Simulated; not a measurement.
## CdIn3 under strains and displacements

These are results of DFT PBEsol, scalar-relativistic, plane waves, PAW, not measurements.

Plane waves to 420 eV, a k mesh through Γ of 10×10×10 on the computed 4-atom cell and Gaussian smearing (0.10 eV); no spin polarisation.

Reference cell:

```
CELL_PARAMETERS angstrom
0.00000 3.72554 3.72554
3.72554 0.00000 3.72554
3.72554 3.72554 0.00000
ATOMIC_POSITIONS crystal
Cd 0.00000 0.00000 0.00000
In 0.25000 0.25000 0.25000
In 0.75000 0.75000 0.75000
In 0.50000 0.50000 0.50000
```

Each variant moves atoms of this cell by the vectors given, if any (Å), and then applies a symmetric strain (tensor components, Cartesian axes). The reference cell isn't relaxed at this level. Energies are per atom at zero smearing, counted from the lowest variant. Pressure is positive in compression.

1. strain (xx yy zz yz xz xy, %) 2.89 -8.83 -2.56 0.00 0.00 -4.11; moves: In2 (0.000, 0.000, -0.141); In3 (0.000, 0.000, 0.141)
2. strain (xx yy zz yz xz xy, %) 2.49 2.49 2.49 0.00 0.00 0.00
3. strain (xx yy zz yz xz xy, %) 2.12 2.12 2.12 0.00 0.00 0.00

```tsv
result	ΔE (meV/atom)	P (GPa)	largest force (eV/Å)
A	24.2	-3.75	0.00
B	0.0	3.15	0.31
C	17.3	-3.47	0.00
```

Q: Which variant gave which result?

A: A is 2, B is 1, C is 3. The pressure falls as the cell grows: from the smallest volume to the largest the variants are 1, 3, 2.

Timing: 3 timed runs behind this (PBEsol single point; inputs of 4 atoms) took 9 to 55 s of wall time each, on one thread (processor not recorded). The program was a development build.
